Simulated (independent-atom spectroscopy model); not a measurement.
Angle-resolved photoemission from 30 nm Hf on SiO₂

Simulated: angle-resolved photoelectron peak ratio of a uniform film on a substrate, with effective attenuation lengths from TPP-2M inelastic mean free paths (nominal band gaps) corrected for elastic scattering by the single-scattering albedo, Dirac-Hartree-Slater cross sections, magic-angle geometry in the dipole approximation. Angles are from the surface normal. Film Hf (13.23 g/cm³) on SiO₂ (2.2 g/cm³), photon energy 9251.7 eV, peaks Hf 3p3/2 (film) and Si 1s (substrate).

Attenuation lengths: 8.28 nm for the film peak in the film, 8.56 nm for the substrate peak in the film and 15.2 nm in the substrate.

The ratio is R = R∞·[1 − exp(−d/(L_f cos θ))]/exp(−d/(L_s cos θ)), with L_f and L_s the first two lengths and R∞ = 4.860 the ratio of the bulk signals, which holds the third.

```csv
emission angle (°),film/substrate ratio
0,157
10,166
20,198
30,273
```
